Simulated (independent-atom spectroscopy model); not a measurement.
# X-ray reflectivity of SrTiO₃ / MoSe₂ / WS₂ / GaP / SiO₂

Model calculation of the specular X-ray reflectivity by Parratt recursion with Névot-Croce roughness and Henke factors; no beam divergence or background; θ is the grazing angle of incidence, not 2θ. Photon energy 10000 eV; layers from the top.

| layer | density (g/cm³) | thickness (nm) | roughness of its top (nm) |
| --- | --- | --- | --- |
| SrTiO₃ | 4.95 | 21.9 | 0.47 |
| MoSe₂ | 6.01 | 12.8 | 0.8 |
| WS₂ | 6.76 | 31.2 | 0.86 |
| GaP | 4.13 | 1.9 | 0.63 |
| SiO₂ | 2.2 | substrate | 0.36 |

| θ (°) | log₁₀ R |
| --- | --- |
| 0.06 | -0.01 |
| 0.07 | -0.01 |
| 0.08 | -0.01 |
| 0.09 | -0.01 |
| 0.1 | -0.01 |
| 0.11 | -0.01 |
| 0.12 | -0.02 |
| 0.13 | -0.02 |
| 0.14 | -0.02 |
| 0.15 | -0.02 |
| 0.16 | -0.02 |
| 0.17 | -0.03 |
| 0.18 | -0.03 |
| 0.19 | -0.03 |
| 0.2 | -0.04 |
| 0.21 | -0.04 |
| 0.22 | -0.05 |
| 0.23 | -0.06 |
| 0.24 | -0.09 |
| 0.25 | -0.16 |
| 0.26 | -0.55 |
| 0.27 | -0.82 |
| 0.28 | -0.85 |
| 0.29 | -0.76 |
| 0.3 | -1.01 |
| 0.31 | -1.33 |
| 0.32 | -1.04 |
| 0.33 | -1.37 |
| 0.34 | -1.93 |
| 0.35 | -1.45 |
| 0.36 | -1.56 |
| 0.37 | -2.20 |
| 0.38 | -1.75 |
| 0.39 | -1.47 |
| 0.4 | -1.62 |
| 0.41 | -2.07 |
| 0.42 | -2.00 |
| 0.43 | -1.76 |
| 0.44 | -1.88 |
| 0.45 | -2.42 |
| 0.46 | -2.58 |
| 0.47 | -2.12 |
| 0.48 | -2.08 |
| 0.49 | -2.40 |
| 0.5 | -2.77 |
| 0.51 | -2.38 |
| 0.52 | -2.19 |
| 0.53 | -2.30 |
| 0.54 | -2.67 |
| 0.55 | -2.72 |

The reflectivity stays below one half from 0.26° on. Away from its ends the grid shows 7 minima deeper than 0.02 in log₁₀ R, and log₁₀ R is -2.7 at 0.55°.
